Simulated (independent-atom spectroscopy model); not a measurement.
# X-ray reflectivity of HfO₂ / PbS / InSb / GaN

Calculated: specular X-ray reflectivity by Parratt recursion with Névot-Croce roughness and Henke factors; no beam divergence or background; θ is the grazing angle of incidence, not 2θ. Photon energy 8047.8 eV; layers from the top.

```tsv
layer	density (g/cm³)	thickness (nm)	roughness of its top (nm)
HfO₂	9.06	20.5	0.19
PbS	6.5	18.5	0.83
InSb	5.34	2.24	0.15
GaN	6.15	substrate	0.4
```

(θ (°), log₁₀ R): (0.070, -0.01), (0.090, -0.01), (0.110, -0.02), (0.130, -0.02), (0.150, -0.02), (0.170, -0.03), (0.190, -0.03), (0.210, -0.04), (0.230, -0.04), (0.250, -0.05), (0.270, -0.06), (0.290, -0.06), (0.310, -0.08), (0.330, -0.10), (0.350, -0.13), (0.370, -0.19), (0.390, -0.31), (0.410, -0.55), (0.430, -1.00), (0.450, -1.16), (0.470, -1.05), (0.490, -1.13), (0.510, -1.27), (0.530, -1.38), (0.550, -1.55), (0.570, -1.85), (0.590, -2.00), (0.610, -1.80), (0.630, -1.70), (0.650, -1.77), (0.670, -1.94), (0.690, -2.07), (0.710, -2.10), (0.730, -2.19), (0.750, -2.42), (0.770, -2.58), (0.790, -2.40), (0.810, -2.24), (0.830, -2.24), (0.850, -2.39), (0.870, -2.58), (0.890, -2.63), (0.910, -2.61), (0.930, -2.68), (0.950, -2.88), (0.970, -2.99), (0.990, -2.82), (1.010, -2.67), (1.030, -2.67), (1.050, -2.81)

The reflectivity stays below one half from 0.39° on. Away from its ends the grid shows 5 minima deeper than 0.02 in log₁₀ R, and log₁₀ R is -2.8 at 1.05°.
